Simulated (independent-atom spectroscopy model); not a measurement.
## Angle-resolved photoemission from 0.36 nm WO₃ on SrTiO₃

Simulated: angle-resolved photoelectron peak ratio of a uniform film on a substrate, with effective attenuation lengths from TPP-2M inelastic mean free paths (nominal band gaps) corrected for elastic scattering by the single-scattering albedo, Dirac-Hartree-Slater cross sections, magic-angle geometry in the dipole approximation. Angles are from the surface normal. Film WO₃ (6.58 g/cm³) on SrTiO₃ (5.12 g/cm³), photon energy 5414.7 eV, peaks W 3d5/2 (film) and Ti 1s (substrate).

Attenuation lengths: 4.51 nm for the film peak in the film, 0.859 nm for the substrate peak in the film and 0.856 nm in the substrate.

The ratio is R = R∞·[1 − exp(−d/(L_f cos θ))]/exp(−d/(L_s cos θ)), with L_f and L_s the first two lengths and R∞ = 4.215 the ratio of the bulk signals, which holds the third.

| emission angle (°) | film/substrate ratio |
| --- | --- |
| 0 | 0.492 |
| 10 | 0.502 |
| 20 | 0.536 |
| 30 | 0.602 |
| 40 | 0.721 |
| 45 | 0.814 |
| 50 | 0.945 |
| 55 | 1.14 |
